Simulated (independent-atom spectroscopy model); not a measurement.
## X-ray reflectivity of InP / GaAs / CuO / Si

Model calculation of the specular X-ray reflectivity by Parratt recursion with Névot-Croce roughness and Henke factors; no beam divergence or background; θ is the grazing angle of incidence, not 2θ. Photon energy 8047.8 eV; layers from the top.

```
layer  density (g/cm³)  thickness (nm)  roughness of its top (nm)
  InP             4.32            3.14                       0.59
 GaAs             4.81            9.25                       0.76
  CuO             5.95            46.5                       0.71
   Si             2.33       substrate                       0.36
```

```tsv
θ (°)	log₁₀ R
0.07	-0.01
0.09	-0.02
0.11	-0.02
0.13	-0.03
0.15	-0.03
0.17	-0.04
0.19	-0.05
0.21	-0.05
0.23	-0.06
0.25	-0.08
0.27	-0.09
0.29	-0.12
0.31	-0.17
0.33	-0.48
0.35	-1.50
0.37	-1.01
0.39	-2.42
0.41	-1.08
0.43	-1.49
0.45	-1.70
0.47	-1.33
0.49	-2.12
0.51	-2.01
0.53	-1.76
0.55	-2.70
0.57	-2.49
0.59	-2.21
0.61	-3.35
0.63	-2.57
0.65	-2.33
0.67	-3.25
0.69	-2.76
0.71	-2.31
0.73	-2.67
0.75	-3.52
0.77	-2.55
0.79	-2.55
0.81	-3.45
0.83	-3.20
0.85	-2.77
```

The reflectivity stays below one half from 0.33° on. Away from its ends the grid shows 9 minima deeper than 0.02 in log₁₀ R, and log₁₀ R is -2.8 at 0.85°. Above the critical angle this step would barely resolve the fastest fringes.
